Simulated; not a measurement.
A geometry of Pt away from equilibrium: step 19 of the relaxation of a generated cell, Pt built in the AFLOW prototype A_hP4_194_f (as in C). Calculation: r2SCAN (plane waves to 500 eV, PAW, scalar-relativistic). Γ-centred k-mesh 11×11×6 on the run's cell (coarser than for final values), Fermi–Dirac smearing 0.05 eV.

```xyz
4
Lattice="2.8427 0.0000 0.0000 -1.4213 2.4618 0.0000 0.0000 0.0000 8.7765" Properties=species:S:1:pos:R:3 pbc="T T T"
Pt     0.0000     1.6412     1.0143
Pt     1.4213     0.8206     5.4025
Pt     1.4213     0.8206     7.7622
Pt     0.0000     1.6412     3.3740
```

Question: What forces act on the atoms (eV/Å)?

Answer: 
| atom | Fx | Fy | Fz |
|---|---|---|---|
| Pt1 | 0.00 | 0.00 | -0.76 |
| Pt2 | 0.00 | 0.00 | -0.76 |
| Pt3 | 0.00 | 0.00 | 0.76 |
| Pt4 | 0.00 | 0.00 | 0.76 |

Question: What is the pressure?

Answer: +20.1 GPa, compression positive.

No spin polarisation in the result.

The run could not lose the symmetry of its start; a randomly shaken copy of the relaxed end structure, with 8 atoms, returns to that end structure, not to the geometry above.

The end of the path is a generated cell of Pt: the first start was made by placing the elements on the sites of a structure type, and the end was not matched to a known phase here, so it may be hypothetical. Known forms of Pt include space group No. 225.
